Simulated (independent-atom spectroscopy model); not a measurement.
# Data sheet for CaP₂H₄O₈ from an independent-atom model

Density 2.459 g/cm³ (from a DFT-relaxed cell); formula mass 234 g/mol; mass fractions Ca 17.1 %, P 26.5 %, H 1.7 %, O 54.7 %.

**Photoelectron survey.** Simulated survey. Each area is atoms × Dirac-Hartree-Slater cross section × dipole angular factor (unpolarised light) × TPP-2M mean free path, with flat transmission and tabulated elemental binding energies, so there are no chemical shifts. The TPP-2M gap parameter is set to 0, which shortens the paths if the solid is an insulator. The tabulated P 2p energy lies about 5 eV above that of elemental phosphorus, near the values of phosphates. At this photon energy non-dipole terms are ignored and TPP-2M is extrapolated. Listed are full shells bound by more than 14 eV, with kinetic energy above 150 eV and area above 1 % of the strongest (a doublet is listed only if both partners pass the cuts on binding and kinetic energy, and then whole if its stronger partner passes 1 %); Auger lines and the 2s levels of N, O and F are left out, and shallow levels are bands in real solids.

Conditions: photon energy 9251.7 eV, 60° between source and analyser.

```csv
binding energy (eV),assignment,relative intensity
44.3,Ca 3s,1.5
189.3,P 2s,7.2
346.2,Ca 2p3/2,2.2
349.7,Ca 2p1/2,1.2
438.4,Ca 2s,10.9
532.0,O 1s,31.7
2145.5,P 1s,88.6
4038.5,Ca 1s,100.0
```

**X-ray fluorescence.** Simulated primary fluorescence of a thick homogeneous sample (Sherman equation, xraylib cascade cross sections); no secondary enhancement or detector response. Only a fixed set of main lines is modelled (Kα, Kβ; from Sc Lℓ, Lη, Lα, Lβ1-4,6,15, Lγ1-3; from Gd Mα and Mβ, which are rough), and Siegbahn partners within 80 eV are merged at their weighted mean. Lines under 1 keV or 0.3 % are left out.

Conditions: 17.479 keV photons, incidence 45°, take-off 45° from the surface.

```csv
energy (keV),assignment,relative intensity,depth (μm)
2.010,"P Kα1,2",11.7,4.8
2.136,"P Kβ1,3",0.62,5.7
3.690,"Ca Kα1,2",100.0,11
4.013,"Ca Kβ1,3",15.7,13
```

The depth is the 1/e sampling depth of each line in this geometry.

**Core-loss edges.** Calculated core-loss signals from Born partial cross sections, each subshell integrated from its own tabulated edge; fine structure, white lines and giant resonances are missing. The tabulated P 2p energy lies about 5 eV above that of elemental phosphorus, near the values of phosphates. Listed are K, p, d and f edges from 35 to 3200 eV; where a pair is split by more than 0.35 of the window only the lower edge is given, and overlap of windows is ignored.

Conditions: 80 keV beam, collection semi-angle 20 mrad, window 100 eV.

| edge (eV) | assignment | relative intensity | cross section (b) |
| --- | --- | --- | --- |
| 135 | P L2,3 | 100.0 | 103000 |
| 346 | Ca L2,3 | 9.3 | 19100 |
| 532 | O K | 8.7 | 2230 |
| 2146 | P K | 0.049 | 49.9 |

**X-ray optical constants.** Calculated from Henke scattering factors for independent atoms, n = 1 − δ + iβ; rough below about 100 eV and near edges. The attenuation length counts photoabsorption alone, and no critical angle is given where β exceeds 0.3 δ.

```tsv
hν (eV)	δ	β	attenuation length (μm)	critical angle (°)
52	1.036e-01	6.227e-02	0.0305	–
62.2	7.327e-02	3.598e-02	0.0441	–
91.84	3.485e-02	1.317e-02	0.0816	–
183.3	9.708e-03	4.004e-03	0.134	–
277	4.815e-03	1.349e-03	0.264	5.62
1740	1.678e-04	1.226e-05	4.63	1.05
2984.3	5.781e-05	3.873e-06	8.54	0.616
4210	2.883e-05	1.915e-06	12.2	0.435
4510.8	2.539e-05	1.484e-06	14.7	0.408
9251.7	6.076e-06	9.646e-08	111	0.200
```

The total electron density is 0.746 per Å³.
